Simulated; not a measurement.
SnSb (rock salt), relaxed with PBE (plane waves, PAW): a = b = c = 6.1875 Å, α = β = γ = 90.00°.

```
Item                  Result
--------------------  ------
ΔH_f (eV/atom)          0.01
B₀ by P(V) fit (GPa)    51.2
```

Question: The same phase is relaxed and computed with r²SCAN in the same code. What are the cell and these values now?

Answer: a = 6.1354 Å, b = 6.1354 Å, c = 6.1354 Å, α = 90.00°, β = 90.00°, γ = 90.00°.

- ΔH_f (eV/atom) = 0.02
- B₀ by P(V) fit (GPa) = 58.0

Standing as an ambient phase not checked: SnSb, rock salt. All cells were relaxed under the symmetry of their starts (and spin orders); stability against distortions was not tested throughout. Spin–orbit coupling is left out wherever it is not named.

Potentials: the later of the program's two PAW sets.

The program is a plane-wave DFT code.

Formation energies count from the lowest solids of the elements computed at the same level, not from gases.
